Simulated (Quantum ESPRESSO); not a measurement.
# Ge4Si2PGa: a curve over one atom's position

Computed values, not a measurement. The program is pw.x of Quantum ESPRESSO 7.5 (plane-wave density functional theory). The cell is made up: 8 atoms on a zincblende/diamond lattice, with randomly drawn elements, strain and displacements, not relaxed. PseudoDojo standard norm-conserving files (v0.5 for PBE, v0.4.1 for LDA and PBEsol) set the functional; there is no spin polarisation, spin-orbit coupling or dispersion term, and the masses in the input are unused placeholders.

Seven runs move atom 7 (Si, counted in the order of the input) along z and keep all else fixed.

Input of the run at -0.0285:

```
&control calculation='scf', pseudo_dir='./dojo.nc.sr.pbe.v0_5.standard.upf', outdir='./o', disk_io='low', tprnfor=.true., tstress=.true. /
&system ibrav=0, nat=8, ntyp=4, nbnd=51, ecutwfc=79.96652505, nosym=.true., tot_charge=0,
 occupations='smearing', smearing='fd', degauss=0.0073498644
/
&electrons conv_thr=7.350e-09, electron_maxstep=60, /
ATOMIC_SPECIES
Ga 1.0 Ga.upf
Ge 1.0 Ge.upf
P 1.0 P.upf
Si 1.0 Si.upf
CELL_PARAMETERS angstrom
5.514 0.0857 -0.0317
0.0857 5.4796 0.0319
-0.0317 0.0319 5.4837
ATOMIC_POSITIONS angstrom
Ge -0.0598 -0.1642 -0.1223
Si 0.14 2.672 2.8952
Ge 2.6375 0.0554 2.8255
Ge 2.8554 2.831 -0.0318
P 1.3545 1.2874 1.4079
Ge 1.4954 4.1875 4.2051
Si 4.0977 1.5598 4.1201
Ga 4.2482 4.2207 1.3598
K_POINTS automatic
6 6 6 1 1 1
```

```
shift of atom 7 along z (Å)  free energy less that of the input shown (eV)  Fx on atom 7 (eV/Å)  Fy on atom 7 (eV/Å)  Fz on atom 7 (eV/Å)  pressure (GPa)  iterations
                    -0.1640                                        -0.0176                0.186               -1.153                0.696            7.84          10
                    -0.1009                                        -0.0375                0.409               -1.224               -0.070            7.85          10
                    -0.0622                                        -0.0256                0.551               -1.275               -0.549            7.89          10
                    -0.0285                                         0.0000                0.678               -1.325               -0.969            7.95          10
                    +0.0942                                         0.2126                1.173               -1.555               -2.491            8.34          10
                    +0.1577                                         0.3951                1.452               -1.706               -3.251            8.64          10
```

Question: one run is left out of the table, at +0.0743. Estimate its Fz on atom 7 (eV/Å).

Answer: -2.247. The whole row:

```
shift of atom 7 along z (Å)  free energy less that of the input shown (eV)  Fx on atom 7 (eV/Å)  Fy on atom 7 (eV/Å)  Fz on atom 7 (eV/Å)  pressure (GPa)  iterations
                    +0.0743                                         0.1655                1.089               -1.512               -2.247            8.25          10
```

A cubic fit gives dFz/dz = -12.49 eV/Å² at zero shift. Across the table the free energy follows the integral of the force to within 0.1 meV. A rerun of one of the cells at 1377 eV and a 8 x 8 x 8 mesh moved values by no more than 0.002 eV in energy, 0.02 GPa in stress and 0.008 eV/Å in force.